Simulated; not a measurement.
AgYS2 as one 4-atom ordering (R-3m) on the rocksalt lattice, relaxed with r2SCAN: 5 runs, each a calculation of independent-particle optics. Space group R-3m (No. 166), trigonal; conventional cell a = 4.006 Å, c = 18.517 Å, 21.44 Å³ an atom. Around Ag lie 6 S at 2.81 Å; around Y lie 6 S at 2.75 Å; around S lie 3 Y at 2.75 Å and 3 Ag at 2.81 Å. The calculation is spin-unpolarised, and the structure need not be a phase that has been made.

```yaml
crystal:
  lattice:
    - [2.00289, 1.15637, 6.17235]
    - [-2.00289, 1.15637, 6.17235]
    - [0.00000, -2.31273, 6.17235]
  atoms:
    - { symbol: Ag, position: [0.00000, 0.00000, 0.00000] }
    - { symbol: Y, position: [0.50000, 0.50000, 0.50000] }
    - { symbol: S, position: [0.24687, 0.24687, 0.24687] }
    - { symbol: S, position: [0.75313, 0.75313, 0.75313] }
```

On meshes this coarse, single peaks can be features of the mesh. No local fields, no excitons; the zone sum runs over the cells of the mesh, and ε∞ includes the bands left out of the spectrum. Up to four peaks are listed, those above 15 % of the tallest and inside the complete range; the four can differ from row to row. Rows marked drawn have settings drawn at random (some not listed).

| functional | k mesh | broadening (eV) | scissors (eV) | range (eV) | settings | direct gap on the mesh before scissors (eV) | ε∞ xx | ε∞ yy | ε∞ zz | complete up to (eV) | tallest peaks of mean ε₂ (eV) |
| --- | --- | --- | --- | --- | --- | --- | --- | --- | --- | --- | --- |
| PBE | 6×6×6 | 0.1 | 0.00 | 0–14 | chosen | 2.28 | 8.43 | 8.43 | 7.68 | 14.0 | 3.20 4.20 5.00 5.75 |
| r2SCAN | 6×6×6 | 0.1 | 0.00 | 0–14 | chosen | 2.64 | 7.23 | 7.23 | 6.66 | 14.0 | 3.75 4.65 5.50 6.25 |
| PBE | 6×6×6 | 0.1 | 1.06 (to HSE06) | 0–14 | chosen | 2.28 | 7.12 | 7.12 | 6.58 | 14.0 | 4.30 5.25 6.10 6.80 |
| LDA | 6×6×6 | 0.05 | 1.50 | 0–30 | drawn | 2.16 | 7.10 | 7.10 | 6.56 | 30.0 | 4.60 5.60 6.40 7.20 |
| PBE | 4×4×4 | 0.15 | 0.30 | 0–15 | drawn | 2.26 | 8.05 | 8.05 | 7.36 | 15.0 | 5.35 6.05 10.10 11.80 |

The fundamental gap is indirect (2.03 eV with PBE on 6×6×6); the table holds the direct one.

Spin-orbit coupling is left out.

Run times: 5 timed runs behind this (inputs of 4 atoms) took 19 to 38 s of wall time each (median 22 s), on 4 threads of Intel Xeon Platinum 8259CL (Skylake/Cascade Lake). Launch command: `dft run input.yaml --threads 4 --pin off --max-ram 3686MiB --backend cpu --events-out ev --progress --plain --runs-dir out`. The hosts were shared with other jobs. The program was a development build.
